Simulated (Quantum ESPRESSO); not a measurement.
NaPF$_{6}$, space group Fm-3m (No. 225):

```
CELL_PARAMETERS angstrom
      0.00000     3.85450     3.85450
      3.85450     0.00000     3.85450
      3.85450     3.85450     0.00000
ATOMIC_POSITIONS crystal
  Na 0.50000 0.50000 0.50000
  P  0.00000 0.00000 0.00000
  F  0.79057 0.79057 0.20943
  F  0.20943 0.20943 0.79057
  F  0.20943 0.79057 0.79057
  F  0.79057 0.20943 0.20943
  F  0.79057 0.20943 0.79057
  F  0.20943 0.79057 0.20943
```
The geometry is a computed Materials Project entry, not a measured one. It is NaPF6 in Fm-3m; whether this form has been observed was not checked. Stability against distortions was not tested. Forces on the atoms reach 0.61 eV/Å at this level.

```json
[
 {"site": "Na", "Wyckoff letter": "b", "site symmetry": "m-3m"},
 {"site": "P", "Wyckoff letter": "a", "site symmetry": "m-3m"},
 {"site": "F", "Wyckoff letter": "e", "site symmetry": "4mm"}
]
```

Cores are frozen. Against all-electron runs on small test molecules, this scheme's |Vzz| missed by −6 to +4 % (−29 % in KF) on F.

Task: Where does symmetry force the field gradient to vanish or to be axial, and what does the PAW reconstruction of the field gradient on a scalar-relativistic PBE ground state (a modified build of Quantum ESPRESSO, JTH datasets) give?

Result: 
```tsv
site	by symmetry	Vzz (a.u.)	η_Q
Na	vanishes (cubic site)	0	–
P	vanishes (cubic site)	0	–
F	axial, η = 0 (an axis of order 3 or more)	2.056	0.00
```
